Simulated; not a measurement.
Input file for the program:

Input:
```yaml
crystal:
  lattice:
    - [0.0, 2.2106191329, 2.2106191329]
    - [2.2106191329, 0.0, 2.2106191329]
    - [2.2106191329, 2.2106191329, 0.0]
  atoms:
    - { symbol: N, position: [0.0, 0.0, 0.0] }
    - { symbol: Nb, position: [0.5, 0.5, 0.5] }
kpoints:
  mp_grid: { grid: [16, 16, 16] }
basis: { xc_grid: 2 }
hamiltonian:
  xc: pbe
  pseudopotentials: { kind: paw }
scf:
  occupations: { method: gaussian, width: 0.05 }
relax:
  f_tol: 0.01
  max_steps: 60
  cell: { stress_tol: 0.03 }
output: { eigenvalues: true }
```

Output (shortened):

```
Pseudopotential: N, paw, valence charge 5
Pseudopotential: Nb, paw, valence charge 13
Functional definition: PBE
Crystal: 2 atoms, lattice volume = 21.606 Å³
Basis set: ecut = 420 eV, 411 PW (Γ), exchange–correlation on 48×48×48 points (8 copies of the dense FFT grid, shifted against one another)
Bands: 13, of which v1, the nominal top of the filled ones, is band 9 counted from 1 (8 counted from 0)
Symmetry: 48 space group operations
Space group: Fm-3m (ITA 225), of the structure as read, at distance tolerance 2.8e-5 Å
k-points: 145 of 4096
SCF iter   1: F=—  HF=-4938.208045 eV  |F-HF|=—  |Δ(HF+E_count)|=         —  Δρ=2.11e-3  dr2=4.48e-4  ethr=1.77e-3  ⟨swp⟩=5.1  Hψ=21953  notcnv=0  defer=10
automatic band count: the SCF goes on with 17 bands, as 13 were too few: the levels above may hold too much charge
preconditioner: auto → none
SCF iter   2: F=—  HF=-4938.208055 eV  |F-HF|=—  |Δ(HF+E_count)|=   9.89e-6  Δρ=1.24e-3  dr2=1.70e-4  ethr=2.49e-6  ⟨swp⟩=2.5  Hψ=4634  notcnv=0  defer=122
SCF iter   3: F=—  HF=-4938.208139 eV  |F-HF|=—  |Δ(HF+E_count)|=   8.40e-5  Δρ=1.92e-4  dr2=7.45e-6  ethr=9.46e-7  ⟨swp⟩=2.5  Hψ=2580  notcnv=0  defer=122
SCF iter   4: F=—  HF=-4938.208134 eV  |F-HF|=—  |Δ(HF+E_count)|=   4.97e-6  Δρ=4.73e-5  dr2=1.53e-7  ethr=4.14e-8  ⟨swp⟩=2.8  Hψ=3330  notcnv=0  defer=122
iter 5 did not close the SCF: its close was put off for the readings that it lacked (scf_convergence_deferred on its scf_iter line)
SCF iter   5: F=-4938.208134 eV  HF=-4938.208134 eV  |F-HF|=3.86e-9  |Δ(HF+E_count)|=   2.96e-7  Δρ=7.89e-6  dr2=6.83e-9  ethr=8.51e-10  ⟨swp⟩=2.8  Hψ=3238  notcnv=0  defer=122
SCF iter   6: F=-4938.208134 eV  HF=-4938.208134 eV  |F-HF|=7.66e-10  |Δ(HF+E_count)|=  6.42e-10  Δρ=2.74e-6  dr2=9.68e-10  ethr=3.80e-11  ⟨swp⟩=5.2  Hψ=9598  notcnv=0
SCF 1 converged in 6 iterations: F = -4938.208134 eV  dr2 = 9.68e-10
relax step   1: F+E_penalty+E_count = -4938.20813411 eV  Δ(F+E_penalty+E_count) = +0.000e0 eV  max|allowed force component| = 0.0 eV/Å  Δτ_max = 0.0000 Å  P = +0.047 GPa  Ω = 21.606 Å³  (6 SCF iters, dr2 threshold 1.00e-7 eV, accepted)
Crystal: 2 atoms, lattice volume = 21.610 Å³
Bands: 17, of which v1, the nominal top of the filled ones, is band 9 counted from 1 (8 counted from 0)
iter 1 solved again at ethr=2.78e-9 eV; its pass at ethr=3.10e-3 eV (dr2=5.00e-7 eV) is discarded
SCF iter   1: F=—  HF=-4938.208126 eV  |F-HF|=—  |Δ(HF+E_count)|=         —  Δρ=4.51e-5  dr2=4.82e-7  ethr=2.78e-9  ⟨swp⟩=1.0  Hψ=11821  notcnv=0
preconditioner: auto → none
SCF iter   2: F=—  HF=-4938.208123 eV  |F-HF|=—  |Δ(HF+E_count)|=   3.12e-6  Δρ=1.96e-5  dr2=1.02e-7  ethr=2.68e-9  ⟨swp⟩=1.0  Hψ=2465  notcnv=0
iter 3 did not close the SCF: its close was put off for the readings that it lacked (scf_convergence_deferred on its scf_iter line)
SCF iter   3: F=-4938.208123 eV  HF=-4938.208123 eV  |F-HF|=1.44e-10  |Δ(HF+E_count)|=   2.11e-8  Δρ=2.07e-6  dr2=5.31e-10  ethr=5.65e-10  ⟨swp⟩=1.1  Hψ=2558  notcnv=0
iter 4 did not close the SCF: its close was put off for the readings that it lacked (scf_convergence_deferred on its scf_iter line)
SCF iter   4: F=-4938.208123 eV  HF=-4938.208123 eV  |F-HF|=1.27e-11  |Δ(HF+E_count)|=  3.91e-11  Δρ=3.49e-7  dr2=2.18e-11  ethr=2.95e-12  ⟨swp⟩=2.5  Hψ=3472  notcnv=0
iter 5 did not close the SCF: its close was put off for the readings that it lacked (scf_convergence_deferred on its scf_iter line)
SCF iter   5: F=-4938.208123 eV  HF=-4938.208123 eV  |F-HF|=0.00e0  |Δ(HF+E_count)|=  1.82e-12  Δρ=3.83e-8  dr2=6.98e-14  ethr=1.00e-12  ⟨swp⟩=1.0  Hψ=2465  notcnv=0
iter 6 did not close the SCF: its close was put off for the readings that it lacked (scf_convergence_deferred on its scf_iter line)
SCF iter   6: F=-4938.208123 eV  HF=-4938.208123 eV  |F-HF|=9.09e-13  |Δ(HF+E_count)|=    0.00e0  Δρ=7.65e-9  dr2=9.38e-15  ethr=1.00e-12  ⟨swp⟩=1.0  Hψ=2465  notcnv=0
SCF iter   7: F=-4938.208123 eV  HF=-4938.208123 eV  |F-HF|=0.00e0  |Δ(HF+E_count)|=    0.00e0  Δρ=8.57e-10  dr2=1.70e-16  ethr=1.00e-12  ⟨swp⟩=1.0  Hψ=5510  notcnv=0
SCF 2 converged in 7 iterations: F = -4938.208123 eV  dr2 = 1.70e-16
relax step   2: F+E_penalty+E_count = -4938.20812290 eV  Δ(F+E_penalty+E_count) = +1.122e-5 eV  max|allowed force component| = 0.0 eV/Å  Δτ_max = 0.0000 Å  P = -0.017 GPa  Ω = 21.610 Å³  energy of the carried Pulay correction = -1.164e-5 eV  (7 SCF iters, dr2 …
Crystal: 2 atoms, lattice volume = 21.610 Å³
iter 1 solved again at ethr=4.83e-8 eV; its pass at ethr=3.10e-3 eV (dr2=8.69e-6 eV) is discarded
SCF iter   1: F=—  HF=-4938.208125 eV  |F-HF|=—  |Δ(HF+E_count)|=         —  Δρ=5.68e-7  dr2=3.03e-11  ethr=4.83e-8  ⟨swp⟩=3.0  Hψ=18286  notcnv=0
preconditioner: auto → none
SCF iter   2: F=—  HF=-4938.208123 eV  |F-HF|=—  |Δ(HF+E_count)|=   2.52e-6  Δρ=3.26e-7  dr2=1.11e-11  ethr=1.00e-12  ⟨swp⟩=3.0  Hψ=4839  notcnv=0
iter 3 did not close the SCF: its close was put off for the readings that it lacked (scf_convergence_deferred on its scf_iter line)
SCF iter   3: F=-4938.208123 eV  HF=-4938.208123 eV  |F-HF|=9.09e-13  |Δ(HF+E_count)|=  2.73e-12  Δρ=2.02e-7  dr2=4.05e-12  ethr=1.00e-12  ⟨swp⟩=1.0  Hψ=2465  notcnv=0
iter 4 did not close the SCF: its close was put off for the readings that it lacked (scf_convergence_deferred on its scf_iter line)
SCF iter   4: F=-4938.208123 eV  HF=-4938.208123 eV  |F-HF|=1.82e-12  |Δ(HF+E_count)|=  1.82e-12  Δρ=1.27e-7  dr2=1.52e-12  ethr=1.00e-12  ⟨swp⟩=1.0  Hψ=2465  notcnv=0
iter 5 did not close the SCF: its close was put off for the readings that it lacked (scf_convergence_deferred on its scf_iter line)
SCF iter   5: F=-4938.208123 eV  HF=-4938.208123 eV  |F-HF|=0.00e0  |Δ(HF+E_count)|=    0.00e0  Δρ=9.53e-8  dr2=8.53e-13  ethr=1.00e-12  ⟨swp⟩=1.0  Hψ=2465  notcnv=0
iter 6 did not close the SCF: its close was put off for the readings that it lacked (scf_convergence_deferred on its scf_iter line)
SCF iter   6: F=-4938.208123 eV  HF=-4938.208123 eV  |F-HF|=9.09e-13  |Δ(HF+E_count)|=  9.09e-13  Δρ=5.76e-8  dr2=3.09e-13  ethr=1.00e-12  ⟨swp⟩=1.0  Hψ=2465  notcnv=0
SCF iter   7: F=-4938.208123 eV  HF=-4938.208123 eV  |F-HF|=0.00e0  |Δ(HF+E_count)|=  1.82e-12  Δρ=2.81e-8  dr2=7.49e-14  ethr=1.00e-12  ⟨swp⟩=2.7  Hψ=7036  notcnv=0
SCF 3 converged in 7 iterations: F = -4938.208123 eV  dr2 = 7.49e-14
relax step   3: F+E_penalty+E_count = -4938.20812290 eV  Δ(F+E_penalty+E_count) = -9.095e-13 eV  max|allowed force component| = 0.0 eV/Å  Δτ_max = 0.0000 Å  P = -0.016 GPa  Ω = 21.610 Å³  stress off target by 1.58e-2 GPa  SCF on the basis re-selected at this …
basis re-selected at this cell: Δ(F+E_penalty+E_count) = -9.095e-13 eV, ΔP = +0.001 GPa vs the last step
the relaxation is at rest under the 48 symmetry operations that the run kept from its start: a minimum is not shown …
SCF converged after 7 iterations
Stability not checked: this state was not tested for a lower state beside it, because too few of the mixer's solves of this state at the end of the SCF gave a …
Free energy (F): -4938.208123 eV
Harris-Foulkes:  -4938.208123 eV  (|F-HF|=0.00e0)
Internal energy: -4938.206140 eV  (E = F + TS)
E sigma→0 (E₀):  -4938.207132 eV
Entropy (-TS):   -0.001983 eV (-0.991 meV/atom)
Fermi energy:    20.174924 eV
--- Per-component energies (eV) ---
  E_band       = -16.920386
  E_kinetic    = 527.488088
  E_local      = -735.593626  (includes V_loc(G=0)·N_el)
  E_nonlocal   = 163.717781
  E_hartree    = 222.143002
  E_xc         = -236.933975
  E_vxc        = -291.214274  (∫ρ·V_xc dr)
  E_paw        = -3199.987802  (= ΣΔE_a)
  E_vpaw       = -125.604442  (= ΣTr[D̂ρ^β])
  E_aug_tail   = 0.000087  (compensation charges beyond the density's cutoff)
  E_ewald      = -1679.039694
  E_smearing   = -0.001983  (= −TS)
  E_closure    = 0.000000  (closes the sum)
  Σ components = -4938.208123   (vs F -4938.208123, Δ=0.00e0)
  [band-id]    e_kinetic+e_local+e_nonlocal+2·e_hartree+e_vxc+e_vpaw+e_augmentation_tail = -16.920383   (vs E_band -16.920386, Δ=2.91e-6)
--- Forces (eV/Å), atoms counted from 1 ---
  atom   1  N      0.00000000     0.00000000     0.00000000
  atom   2  Nb     0.00000000     0.00000000     0.00000000
  max |Σ_I F_I| component: 0.0 eV/Å
--- Stress (GPa, compression-positive) ---
       -0.015766       0.000000       0.000000
        0.000000      -0.015766       0.000000
        0.000000       0.000000      -0.015766
  P = ⅓ Tr σ = -0.0158 GPa (-0.158 kbar)
--- Band table (eV; the first three rows and the last of 145) ---
  k-point 0: bands = ["-36.2251", "-11.9087", "-11.9087", "-11.9087", "2.6769", "16.8863", "16.8863", "16.8863", "18.2093", "18.2093", "18.2093", "20.0303", "20.0303", "23.2249", "29.5527", "42.5076", "42.5076"]
  k-point 1: bands = ["-36.2204", "-11.9495", "-11.9121", "-11.9121", "2.7593", "16.4166", "16.5289", "16.5289", "18.3550", "18.3550", "18.4618", "20.4263", "20.4263", "23.4615", "29.8035", "41.6150", "42.0390"]
  k-point 2: bands = ["-36.2070", "-12.0639", "-11.9216", "-11.9216", "2.9959", "15.4922", "15.8255", "15.8255", "18.6751", "18.6751", "18.8422", "21.3508", "21.3508", "24.0772", "30.4876", "40.0047", "40.7777"]
  k-point 144: bands = ["-36.0589", "-12.4798", "-12.4798", "-12.2640", "3.9980", "13.5956", "14.2165", "14.2165", "20.0659", "20.0659", "22.8854", "23.4772", "24.6186", "31.6822", "31.8302", "31.8302", "35.8981"]
--- Relaxed structure (2 steps of the walk, 2 accepted, 1 SCFs on fresh bases) ---
  F+E_penalty+E_count = -4938.20812290 eV   max|allowed force component| = 0.0 eV/Å   (the final SCF, on the basis selected at the relaxed cell)
  cell:  # Å, volume = 21.6103 Å³
    - [0.0, 2.2107704098267624, 2.2107704098267624]
    - [2.2107704098267624, 0.0, 2.2107704098267624]
    - [2.2107704098267624, 2.2107704098267624, 0.0]
  atoms:
    - { symbol: N, position: [0.0, 0.0, 0.0] }
    - { symbol: Nb, position: [0.5, 0.5, 0.5] }
```

Cost: roughly 10 core-seconds on shared cores.

The PBE relaxation kept the symmetry of its start. No spin polarisation was allowed. Scalar-relativistic: spin–orbit coupling is off unless named, which matters more the heavier the elements.

Potentials: the later of the program's two PAW sets.

The program is a plane-wave DFT code.
